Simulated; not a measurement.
## BaTe and its competing phases

The calculation used DFT PBE, scalar-relativistic, plane waves, PAW. All cells share a 420 eV cutoff and Γ-centred k meshes spaced at most about 0.3 Å⁻¹ (2π included). No spin polarisation.

Energies over the elements count from the elements' standard structures at the same level, with no fitted energy shifts.

All energies are static (0 K, no zero-point motion). These runs have no spin–orbit coupling, which can matter for Te. The reference form of Te is held partly by dispersion forces, which this level lacks.

The competitors are the elements and 3 reference phases of this chemical system (from databases or known types: BaTe, BaTe2, BaTe3), relaxed at the same level; other known phases may be missing.

The candidate was reached from: 6-connected net, two elements alternating.

```xyz
4
Lattice="4.8490 0.0000 0.0000 -2.4245 4.1994 0.0000 0.0000 0.0000 8.6069" Properties=species:S:1:pos:R:3 pbc="T T T"
Ba    2.4245    1.3998    6.4552
Ba    0.0000    2.7996    2.1517
Te    0.0000    0.0000    0.0000
Te    0.0000    0.0000    4.3035
```

Task: Is it stable, and against what?

Result: Not the lowest form: another structure of the same formula lies lower. Its formation energy is -1.753 eV/atom. The lowest competing phase at this composition is this:

| phase | space group | source | share of atoms | ΔE_f (eV/atom) |
| --- | --- | --- | --- | --- |
| BaTe | Fm-3m (No. 225) | COD | 1.0000 | -1.820 |

The candidate lies 67 meV/atom above this phase. The candidate matches no cell in the subsets of the Crystallography Open Database and the Materials Project at hand. It is metastable at best. Checks: no imaginary mode on a 2×2×1 q mesh. It has the anti-nickel arsenide type.
